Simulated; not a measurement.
Relaxed-ion elastic tensor of NbP (CsCl type, Pm-3m) in GPa (Voigt order), DFT-PBEsol with PAW potentials; density 7.05 g/cm³, 14.59 Å³ per atom.

```
385  121  121  0.0  0.0  0.0
121  385  121  0.0  0.0  0.0
121  121  385  0.0  0.0  0.0
0.0  0.0  0.0  128  0.0  0.0
0.0  0.0  0.0  0.0  128  0.0
0.0  0.0  0.0  0.0  0.0  128
```

Q: Is the crystal mechanically stable?

A: Yes: the smallest eigenvalue of C is 128 GPa.

Q: Work out the Voigt, Reuss and Hill averages.

A: K_V = 209, K_R = 209, K_H = 209; G_V = 130, G_R = 130, G_H = 130 GPa.

Q: Give Young's modulus, Poisson's ratio, Pugh's ratio and the universal anisotropy index.

A: E = 9KG/(3K + G) = 322 GPa; ν = 0.24; K/G = 1.61 (brittle by the Pugh limit of 1.75); A_U = 5G_V/G_R + K_V/K_R − 6 = 0.00.

Q: Estimate the sound speeds and the Debye temperature.

A: v_l = √((K + 4G/3)/ρ) = 7360 m/s, v_t = √(G/ρ) = 4290 m/s, mean 4760 m/s; Θ = (h/k)(3n/4πV)^(1/3) v_m = 580 K.

Q: Give the Zener ratio and Young's modulus along [100], [110] and [111].

A: A = 2C44/(C11 − C12) = 0.97; 1/E = S11 − 2(S11 − S12 − S44/2)Γ with Γ = 0, 1/4, 1/3 gives 327, 321, 319 GPa.

Q: Solve the Christoffel equation for the three sound speeds along [100], [110], [111].

A: Eigenvalues of C_ijkl n_j n_l equal ρv². In km/s, slowest first: [100] 4.27, 4.27, 7.39; [110] 4.27, 4.33, 7.35; [111] 4.31, 4.31, 7.34.

A made-up cell: these elements were put on the sites of a structure type; neither database checked (COD, Materials Project) lists it. COD files the formula under space group No. 141, so this cell is another polymorph or a model. Whether it is the stable phase at ambient conditions was not checked. The PBEsol relaxation kept the symmetry of its start; of distortions, only those at the zone centre were tested. The run is not spin-polarised. As this level gives no gap, shear constants depend on the k-mesh and smearing (Fermi–Dirac, 0.1 eV here).

Potentials: the earlier of the program's two PAW sets. The files were generated under PBE; for other functionals the program regenerates the frozen cores, and for LDA and PBEsol the local potential too.
